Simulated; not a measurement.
According to PBE (plane waves, PAW), YSiO in the tetragonal phase (P4/nmm; Y on 2c, Si on 2a, O on 2c) relaxes to a = 3.383 Å, c = 8.060 Å. Its formation energy from the elements is -2.01 eV/atom, with no fitted shifts.

Electronic character: metallic (no gap). Gap from PBE with spin–orbit coupling: none (metallic).

The bulk modulus is 122 GPa.

The start of the workflow was typed in or built on a structure type; neither database checked (COD, Materials Project) lists it. Whether it is the stable phase at ambient conditions was not checked. The PBE relaxation kept the symmetry of its start; whether a distortion lowers the energy is not shown. The run is not spin-polarised. The references are the lowest solids computed at this level, not always the standard phases (solids in place of the gases). Scalar-relativistic: spin–orbit coupling is off unless named, which matters more the heavier the elements.

Potentials: the earlier of the program's two PAW sets.
